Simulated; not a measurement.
Starting cell, MgF2 (rutile):

```xyz
12
Lattice="9.1110 0.0000 0.0000 4.5555 4.5555 0.0000 0.0000 0.0000 3.0120" Properties=species:S:1:pos:R:3 pbc="T T T"
Mg     2.2777     2.2777     1.5060
Mg     6.8332     2.2777     1.5060
Mg     0.0000     0.0000     0.0000
Mg     4.5555     0.0000     0.0000
F      3.6580     0.8975     1.5060
F      8.2134     0.8975     1.5060
F     10.0085     3.6580     1.5060
F      5.4530     3.6580     1.5060
F      1.3802     1.3802     0.0000
F      5.9357     1.3802     0.0000
F      3.1753     3.1753     0.0000
F      7.7307     3.1753     0.0000
```

A phonon eigenvector at M = (0.5, 0.5, 0.0) is frozen into this cell: atom i moves by Q times the vector below, so Q is the largest atomic displacement, in Å. The cell is held. It is one choice among 2 degenerate patterns. (q is in reciprocal vectors of the primitive cell; the cell shown is doubled to hold the pattern.)

```csv
atom,x,y,z
Mg1,-0.003,-0.049,0.000
Mg2,0.003,0.049,0.000
Mg3,0.435,-0.432,0.000
Mg4,-0.435,0.432,0.000
F5,-0.118,0.032,0.000
F6,0.118,-0.032,0.000
F7,-0.118,0.032,0.000
F8,0.118,-0.032,0.000
F9,0.703,-0.712,0.000
F10,-0.703,0.712,0.000
F11,0.703,-0.712,0.000
F12,-0.703,0.712,0.000
```

The numbers are results of LDA (plane waves to 420 eV, PAW, scalar-relativistic), not measurements. k mesh 7×7×11 (Γ-centred), Fermi-Dirac smearing 0.05 eV. E stands for the smeared free energy. Stress and pressure are positive under compression. MgF2 was relaxed with its symmetry unable to fall. The relaxation of MgF2 began in Pnnm and ended in this group. The zero of ΔE is the undisplaced structure.

| Q (Å) | ΔE (meV/cell) | P (GPa) |
|---|---|---|
| -0.280 | ? | 1.04 |
| -0.233 | 465 | ? |
| -0.187 | 295 | 0.43 |
| -0.140 | 165 | 0.23 |
| -0.093 | ? | 0.10 |
| -0.047 | 18 | 0.02 |
| 0.000 | 0 | 0.00 |
| 0.047 | 18 | 0.02 |
| 0.093 | ? | 0.10 |
| 0.140 | 165 | 0.23 |
| 0.187 | 295 | 0.43 |
| 0.233 | 465 | ? |
| 0.280 | ? | 1.04 |

**Question.** Fill in the missing entries.

**Answer.** 
- -0.280, ΔE (meV/cell): 678
- -0.233, P (GPa): 0.69
- -0.093, ΔE (meV/cell): 73
- 0.093, ΔE (meV/cell): 73
- 0.233, P (GPa): 0.69
- 0.280, ΔE (meV/cell): 678

(For displaced atoms, the force is minus the slope of the energy, and its curvature is a force constant, which sets phonon frequencies.)
